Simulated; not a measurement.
# CdS with oxygen replacing S: gradients before and after relaxing the atoms

Start: a supercell of CdS (zinc blende type, F-43m) built from an entry of the Crystallography Open Database (COD), with all atoms left at the host's positions.

Space group F-43m (No. 216); a = 17.4990 Å.

```csv
site,Wyckoff,site symmetry,x,y,z
Cd1,16e,.3m,0.4167,0.0833,0.4167
Cd3,24g,2.mm,0.7500,0.0833,0.7500
Cd5,48h,..m,0.7500,0.9167,0.5833
Cd14,4d,-43m,0.7500,0.7500,0.7500
Cd18,16e,.3m,0.0833,0.5833,0.9167
O,4a,-43m,0.5000,0.0000,0.5000
S29,48h,..m,0.6667,0.0000,0.6667
S32,16e,.3m,0.8333,0.8333,0.6667
S36,16e,.3m,0.1667,0.6667,0.8333
S42,24f,2.mm,0.0000,0.6667,0.0000
```

One atom of each set is listed; the run and its k-mesh use a cell of 54 atoms with edges of 12.37, 12.37, 12.37 Å.

Method: Kohn–Sham DFT, PBE, plane waves and PAW, scalar-relativistic, 420 eV cutoff, Γ-centred 2×2×2 k-points, Fermi–Dirac smearing 0.01 eV.

The largest force at the start is 1.3 eV/Å. Relaxing the ions at fixed cell moves them by 0.263 Å at most (atom 1, Cd) and 0.078 Å rms.

| site | moved (Å) | first shell before | first shell after | V_zz before (10²¹ V/m²) | η before |
| --- | --- | --- | --- | --- | --- |
| Cd1 | 0.263 | 3 S at 2.53 Å; also 1 O at 2.53 Å | 1 O at 2.26 Å, 3 S at 2.56 Å | 5.40 | 0.00 |
| Cd3 | 0.013 | 4 S at 2.53 Å | 4 S at 2.53–2.56 Å | -0.091 | 0.64 |
| Cd5 | 0.011 | 4 S at 2.53 Å | 4 S at 2.53 Å | 0.031 | 0.52 |
| Cd18 | 0.003 | 4 S at 2.53 Å | 4 S at 2.53 Å | 0.021 | 0.00 |
| O | 0.000 | 4 Cd at 2.53 Å | 4 Cd at 2.26 Å | 0.00 | – |
| S29 | 0.063 | 4 Cd at 2.53 Å | 4 Cd at 2.53–2.56 Å | 0.48 | 0.10 |
| S32 | 0.002 | 4 Cd at 2.53 Å | 4 Cd at 2.53 Å | <0.005 | – |
| S36 | 0.000 | 4 Cd at 2.53 Å | 4 Cd at 2.53 Å | -0.018 | 0.00 |

Task: How do the gradients change?

Result: 

```json
{"site": "Cd1", "V_zz after": "-2.30", "η after": "0.00", "change of V_zz": "-7.70"}
{"site": "Cd3", "V_zz after": "-1.05", "η after": "0.71", "change of V_zz": "-0.95"}
{"site": "Cd5", "V_zz after": "-0.51", "η after": "0.08", "change of V_zz": "-0.54"}
{"site": "Cd18", "V_zz after": "0.14", "η after": "0.00", "change of V_zz": "+0.12"}
{"site": "O", "V_zz after": "0.00", "η after": "–", "change of V_zz": "0.00"}
{"site": "S29", "V_zz after": "1.97", "η after": "0.51", "change of V_zz": "+1.49"}
{"site": "S32", "V_zz after": "-0.23", "η after": "0.00", "change of V_zz": "-0.23"}
{"site": "S36", "V_zz after": "-0.36", "η after": "0.00", "change of V_zz": "-0.34"}
```

The largest change of V_zz along a kept axis is on Cd1, from 5.40 to -2.30. Small gradients that grow severalfold: S29 (0.48 to 1.97), Cd3 (-0.091 to -1.05). Where |V_zz| stays above 0.1 and the axes keep their order, η moves most on S29, from 0.10 to 0.51. V_zz changes sign on Cd1 (same axis), Cd5 (same axis). Other sites with |V_zz| of 0.02 or less aren't listed.

The defect repeats with the cell of 54 atoms, so it feels its images: sites between two images don't show the values beside a lone defect, and zeros or small values of η there can come from the images' arrangement. Without spin–orbit coupling (the program notes it for Cd) the gradients can shift by some per cent, and by up to a factor of two, as the program warns.
Before: The neighbours have not yet relaxed around the defect (largest force 1.3 eV/Å), so a real crystal will differ.
After: The relaxation keeps the site symmetry -43m of the start, so the impurity can't leave its site; a start off the site could end lower. With a gap of 0.9 eV on this mesh, small gradients can still move by 0.1 × 10²¹ V/m² or more as the k-mesh gets denser.

Cost: of two timed runs behind this (inputs of 54 atoms), the shorter needed 74 s of wall time and the longer 3.5 min, on 4 threads of Arm Neoverse V1. Launch command: `dft run input.yaml --threads 4 --pin off --max-ram 8192MiB --backend cpu --events-out ev --progress --plain --runs-dir out`. The machines were shared, so the times are rough. The program was a development build.
